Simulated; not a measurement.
TiS$_{2}$ (CdI2 type, P-3m1) under volume change, the unnamed program at the LDA level (PAW), shape and atoms relaxed at each volume.

```tsv
V (Å³/atom)	E − E(relaxed) (meV/atom)	P (GPa)
15.709	27.4	6.36
16.227	11.3	3.75
16.745	2.6	1.66
17.263	0.0	0.01
17.781	1.9	-1.13
18.299	6.8	-1.87
18.817	13.1	-2.10
```

**Question.** What does a third-order Birch–Murnaghan fit give for V₀, B₀ and B′?

**Answer.** V₀ = 17.28 Å³/atom, B₀ = 42.3 GPa, B′ = 10.4.

Symmetry was held in the LDA relaxation; phonons on a q-mesh show no instability. No spin polarisation was allowed. A crystal of weakly bound layers computed without a dispersion correction: the cell and the soft elastic constants depend strongly on that.

Potentials: the later of the program's two PAW sets.
